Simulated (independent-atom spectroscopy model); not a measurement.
Calculated: specular X-ray reflectivity by Parratt recursion with Névot-Croce roughness and Henke factors; no beam divergence or background; θ is the grazing angle of incidence, not 2θ. Photon energy 8047.8 eV (λ = 1.5406 Å).

Q: A film of WO₃ lies on SiO₂ (density 2.2 g/cm³, roughness 0.31 nm). What thickness, density and surface roughness give this curve?

```tsv
θ (°)	log₁₀ R
0.1	-0.02
0.15	-0.03
0.2	-0.04
0.25	-0.08
0.3	-0.16
0.35	-0.45
0.4	-1.50
0.45	-1.50
0.5	-1.40
0.55	-1.81
0.6	-2.74
0.65	-2.39
0.7	-2.15
0.75	-2.32
0.8	-2.92
0.85	-3.45
0.9	-2.86
0.95	-2.74
1	-2.97
1.05	-3.65
1.1	-3.87
1.15	-3.31
1.2	-3.22
1.25	-3.47
1.3	-4.18
1.35	-4.28
1.4	-3.72
1.45	-3.63
1.5	-3.88
1.55	-4.60
1.6	-4.69
1.65	-4.11
1.7	-4.00
1.75	-4.23
1.8	-4.95
1.85	-5.12
1.9	-4.47
1.95	-4.34
2	-4.55
2.05	-5.24
2.1	-5.57
2.15	-4.83
2.2	-4.67
2.25	-4.85
2.3	-5.50
2.35	-6.05
2.4	-5.19
2.45	-4.99
2.5	-5.14
2.55	-5.74
2.6	-6.60
2.65	-5.55
2.7	-5.31
2.75	-5.43
2.8	-5.97
2.85	-7.26
2.9	-5.92
2.95	-5.63
3	-5.71
3.05	-6.20
```

A: The curve was made with thickness 17.2 nm, density 6.26 g/cm³ and roughness 0.38 nm. In a fit the fringe spacing fixes the thickness, the fringe contrast, and the critical angle where the film's is the higher one, the density, and the decay at high angle the roughness. Three successive clear minima on this grid, from 2.35° to 2.85°, give λ/(2Δsin θ) ≈ 18 nm without a refraction correction.
